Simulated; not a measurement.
**Question.** SbO$_{2}$ in space group C2/c (No. 15; Sb on 4e, Sb on 4d, O on 8f, O on 8f) is relaxed with PBE in a plane-wave PAW code. What lattice parameters of the conventional cell result?

**Answer.** a = 12.231 Å, b = 4.924 Å, c = 5.533 Å, β = 103.2°.

**Question.** Give the free coordinates with the occupied sites.

**Answer.** In one choice of origin and axes:

```tsv
atom	site	symmetry	x	y	z
Sb	4e	2	0.0000	0.7122	0.2500
Sb	4d	-1	0.2500	0.2500	0.5000
O	8f	1	0.0942	0.4152	0.4656
O	8f	1	0.1886	0.0334	0.1917
```

**Question.** Is it a metal or does it have a gap at this level?

**Answer.** A gap of 2.02 eV, indirect.

The workflow started from a Materials Project entry (that database holds measured and hypothetical structures alike); the Crystallography Open Database files this formula in space group No. 15, but the cells were not matched. Its standing as an ambient phase is unchecked. Symmetry was held in the PBE relaxation; whether a distortion lowers the energy is not shown. Spin–orbit coupling is left out wherever it is not named.

Potentials: the earlier of the program's two PAW sets.
